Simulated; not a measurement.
Starting cell, HfS$_{2}$ (CdI2 type):

```xyz
3
Lattice="3.5475 0.0000 0.0000 -1.7737 3.0722 0.0000 0.0000 0.0000 5.5768" Properties=species:S:1:pos:R:3 pbc="T T T"
Hf     0.0000     0.0000     0.0000
S      0.0000     2.0481     1.4606
S      1.7737     1.0241     4.1163
```

Scan: atom 3 (S, nearest neighbour Hf at 2.516 Å; its periodic images, 3.5 Å or more away, move with it) is displaced towards the nearest neighbour, direction (-0.705, -0.407, 0.581) in Cartesian axes, by s. The other atoms stay.

Computed with PBEsol-D3(BJ) (plane waves to 420 eV, PAW, scalar-relativistic). k mesh 9×9×5 (Γ-centred), Fermi-Dirac smearing 0.05 eV. E stands for the smeared free energy. Left out: 1 of 11 points, with atoms too close for the PAW data. HfS2 is run without spin polarisation. HfS2 was relaxed with its symmetry unable to fall. Spin-orbit coupling is left out, though Hf is heavy. The zero of ΔE is the undisplaced structure.

```json
[
 {"s (Å)": "-0.500", "ΔE (meV/cell)": "532"},
 {"s (Å)": "-0.400", "ΔE (meV/cell)": "366"},
 {"s (Å)": "-0.300", "ΔE (meV/cell)": "withheld"},
 {"s (Å)": "-0.200", "ΔE (meV/cell)": "111"},
 {"s (Å)": "-0.100", "ΔE (meV/cell)": "31"},
 {"s (Å)": "0.000", "ΔE (meV/cell)": "0"},
 {"s (Å)": "0.100", "ΔE (meV/cell)": "41"},
 {"s (Å)": "0.200", "ΔE (meV/cell)": "192"},
 {"s (Å)": "0.300", "ΔE (meV/cell)": "506"},
 {"s (Å)": "0.400", "ΔE (meV/cell)": "1058"}
]
```

### Question
Fit a polynomial form (powers 2, 3, 4) to the given rows and predict ΔE at s = -0.300.

### Answer
Least squares on the 9 given rows: ΔE = (3646)·s² + (5423)·s³ + (4826)·s⁴, in meV/cell with s in Å; root-mean-square residual 4.1 meV/cell. At -0.300 the fit gives 221 meV/cell; the calculation gives 225 meV/cell, so the interpolation is off by -4 (-1.8 %). The quadratic term alone would give 328 meV/cell.

(For displaced atoms, the force is minus the slope of the energy, and its curvature is a force constant, which sets phonon frequencies.)
